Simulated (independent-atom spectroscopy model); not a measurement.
Na₂P₃HO₉: neutron scattering length density

Material: Na₂P₃HO₉, density 2.402 g/cm³ (from a DFT-relaxed cell). Calculated from tabulated bound coherent scattering lengths (real part) and cross sections, with absorption scaled as 1/v; nuclear scattering only.

Input settings:

```yaml
task: "neutron"
elements: ["Na", "P", "H", "O"]
counts: [2, 3, 1, 9]
density: 2.402   # g/cm^3
wavelength: 4.0   # A
hydrogen: "natural"
```

Wavelength 4 Å, hydrogen as the natural mixture.

- Scattering length density: 3.62 × 10⁻⁶ Å⁻²
- Critical q: 0.0135 Å⁻¹
- Absorption coefficient: 0.0216 cm⁻¹
- Incoherent coefficient: 0.425 cm⁻¹
- N × coherent cross section (no crystal structure): 0.270 cm⁻¹
- 1/e length, absorption and incoherent: 22.4 mm
- X-ray scattering length density at Cu Kα (rₑNΣf₁, Henke): 20.3 × 10⁻⁶ Å⁻²
